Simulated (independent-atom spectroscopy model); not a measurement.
## X-ray reflectivity of ZrO₂ / Si

Simulated: specular X-ray reflectivity by Parratt recursion with Névot-Croce roughness and Henke factors; no beam divergence or background; θ is the grazing angle of incidence, not 2θ. Photon energy 17479.3 eV; layers from the top.

| layer | density (g/cm³) | thickness (nm) | roughness of its top (nm) |
| --- | --- | --- | --- |
| ZrO₂ | 5.55 | 2.52 | 0.84 |
| Si | 2.33 | substrate | 0.22 |

(θ (°), log₁₀ R): (0.100, -0.02), (0.150, -1.19), (0.200, -1.63), (0.250, -1.96), (0.300, -2.25), (0.350, -2.53), (0.400, -2.81), (0.450, -3.09), (0.500, -3.40), (0.550, -3.72), (0.600, -4.06), (0.650, -4.41), (0.700, -4.74), (0.750, -4.99), (0.800, -5.12), (0.850, -5.17), (0.900, -5.21), (0.950, -5.26), (1.000, -5.32), (1.050, -5.41), (1.100, -5.50), (1.150, -5.60), (1.200, -5.71), (1.250, -5.81), (1.300, -5.91), (1.350, -6.01), (1.400, -6.10), (1.450, -6.19), (1.500, -6.28), (1.550, -6.37), (1.600, -6.45), (1.650, -6.54), (1.700, -6.63), (1.750, -6.71), (1.800, -6.80), (1.850, -6.88), (1.900, -6.96), (1.950, -7.05), (2.000, -7.13), (2.050, -7.22), (2.100, -7.30), (2.150, -7.38), (2.200, -7.47), (2.250, -7.55), (2.300, -7.64), (2.350, -7.72), (2.400, -7.80), (2.450, -7.89), (2.500, -7.97), (2.550, -8.06), (2.600, -8.14), (2.650, -8.23), (2.700, -8.32), (2.750, -8.40), (2.800, -8.49), (2.850, -8.58), (2.900, -8.66), (2.950, -8.75), (3.000, -8.84), (3.050, -8.93)

The reflectivity stays below one half from 0.15° on. Away from its ends the grid shows no minima deeper than 0.02 in log₁₀ R, and log₁₀ R is -8.9 at 3.05°.
